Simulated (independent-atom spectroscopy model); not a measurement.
Simulated ion backscattering from a thin film (Rutherford cross sections with L'Ecuyer screening, mean atomic weights, no energy loss or resonances); ideal resolution, and atoms about as light as the ion give no peak. Conditions: 1.5 MeV ⁴He ions, scattering angle 120°.

Q: Which composition gives this spectrum?

```tsv
energy (keV)	relative intensity
1310	24.0
1340	100.0
```

In this model the signal per atom, relative to the largest, is 0.720 for the peak at 1310, 1.00 for the peak at 1340.

A. YPd₃
B. Y₃Pd
C. YPd
D. Y₃Pd₄

A: A. Assignments: 1310 Y, 1340 Pd. Intensity over signal per atom gives Y 24.0/0.720 ≈ 33, Pd 100.0/1.00 ≈ 100, in the ratio 1 : 3.
